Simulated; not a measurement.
AlP (zinc blende)

```cif
data_Al4P4
_chemical_formula_sum 'P4 Al4'
_space_group_name_H-M_alt 'F-43m'
_space_group_IT_number 216
_space_group_name_Hall 'F -4 2 3'
_cell_length_a 5.47834
_cell_length_b 5.47834
_cell_length_c 5.47834
_cell_angle_alpha 90.000
_cell_angle_beta 90.000
_cell_angle_gamma 90.000
loop_
_atom_site_label
_atom_site_type_symbol
_atom_site_symmetry_multiplicity
_atom_site_Wyckoff_symbol
_atom_site_fract_x
_atom_site_fract_y
_atom_site_fract_z
_atom_site_occupancy
P1 P 4 d 0.75000 0.75000 0.75000 1
Al1 Al 4 a 0.00000 0.00000 0.00000 1
```
(The calculation used a cell of 2 atoms; values per cell refer to that cell.)

Two coordinates are scanned: the volume, and the ratio of the stretch along z (the conventional c axis) to the stretch across it. Atoms keep their fractional coordinates.

These are r2SCAN (plane waves to 500 eV, PAW, scalar-relativistic) values and carry that method's errors. k mesh 10×10×10 (Γ-centred), Fermi-Dirac smearing 0.05 eV. The energy includes the smearing's −TS. AlP was relaxed with its symmetry unable to fall. The PAW data are the program's earlier set. The zero of ΔE is the relaxed starting cell.

Q: What ΔE (kJ/mol of atoms) does the calculation give at all points of the grid V/V₀ = 0.960, 0.980, 1.000, 1.020, 1.040 by (c/a)/(c/a)₀ = 0.920, 0.960, 1.000, 1.040, 1.080?

A: ΔE (kJ/mol of atoms), with V/V₀ across and (c/a)/(c/a)₀ down:

```csv
(c/a)/(c/a)₀ \ V/V₀,0.960,0.980,1.000,1.020,1.040
0.920,2.61,1.95,1.79,2.07,2.75
0.960,1.38,0.67,0.46,0.69,1.32
1.000,0.96,0.23,0.00,0.22,0.84
1.040,1.40,0.69,0.47,0.70,1.33
1.080,2.76,2.09,1.91,2.17,2.84
```

(A scan under strain: stresses follow from slopes of the energy per volume, elastic moduli from its curvatures.)
